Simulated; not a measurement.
# Pressure against volume in CsMoN2

The cell was found from a structure generator's guess, not taken from experiment.

All numbers below come from DFT PBE, scalar-relativistic, plane waves, PAW. Plane waves to 420 eV, a 6×6×6 mesh through Γ for the 8-atom cell and 0.10 eV Gaussian smearing; no spin polarisation.

```
CELL_PARAMETERS angstrom
0.00000 4.37357 4.37357
4.37357 0.00000 4.37357
4.37357 4.37357 0.00000
ATOMIC_POSITIONS crystal
Cs 0.00000 0.00000 0.00000
Cs 0.25000 0.25000 0.25000
Mo 0.75000 0.75000 0.75000
Mo 0.50000 0.50000 0.50000
N 0.62500 0.62500 0.62500
N 0.62500 0.62500 0.12500
N 0.62500 0.12500 0.62500
N 0.12500 0.62500 0.62500
```

The cell was set to several volumes, with shape and atoms relaxed at each where symmetry leaves them free. Pressure is positive in compression, and energies count from the lowest row. No row has a gap on its mesh.

```csv
row,V (Å³/atom),P (GPa),ΔE (meV/atom)
1,18.405,17.47,122.3
2,19.032,12.02,64.9
3,19.660,?,?
4,20.287,3.37,6.4
5,20.915,-0.04,0.0
6,21.542,-2.96,6.0
7,22.169,-5.46,22.6
8,23.006,-8.23,58.6
```

Problem. Find B = −V·ΔP/ΔV from rows 4 and 6 and from rows 1 and 2, and from the two its slope B′ and its value B0 at zero pressure.

Solution. Rows 4 and 6 give −(20.287 + 21.542)/2 × (-2.96 − (3.37))/(21.542 − 20.287) = 105.5 GPa at a mean pressure of 0.21 GPa. Rows 1 and 2 give −(18.405 + 19.032)/2 × (12.02 − (17.47))/(19.032 − 18.405) = 162.7 GPa at a mean pressure of 14.74 GPa. So B′ = (162.7 − 105.5)/(14.74 − (0.21)) = 3.94 and B0 = 105.5 − 3.94 × (0.21) = 104.7 GPa. A third-order Birch–Murnaghan fit to all the energies gives B0 = 105.2 GPa and B′ = 4.2.

Problem. Estimate the pressure and energy of row 3.

Solution. From row 5, V0 = 20.915 × (1 + (-0.04)/104.7) = 20.907 Å³/atom. Murnaghan's form P = (B0/B′)·[(V0/V)^B′ − 1] gives (104.7/3.94) × [(20.907/19.660)^3.94 − 1] = 7.29 GPa; the computed pressure is 7.36 GPa, so the estimate is off by -0.07 GPa. The work of compression from row 4, with the mean of the two pressures, gives ΔE = 6.4 + (7.29 + 3.37)/2 × (20.287 − 19.660)/160.2 × 1000 = 27.3 meV/atom (1 eV/Å³ = 160.2 GPa); the computed value is 27.1 meV/atom.

All volumes keep the k mesh of the relaxed cell. A later test with randomly moved atoms came back to the same energy, though modes that don't fit the test's cell weren't probed.

Wall times with 8 atoms in the input, where recorded: PBE single point (7 runs), 6.8 to 7.6 s each; PBE cell relaxation (2 runs), 25 to 30 s each. They ran on one thread of Arm Neoverse V1. Launch command: `dft run input.yaml --threads 1 --pin off --max-ram 2560MiB --backend cpu --events-out ev --progress --plain --runs-dir out`. Each time covers all that its run computed. The hosts were shared with other jobs. The program was a development build.
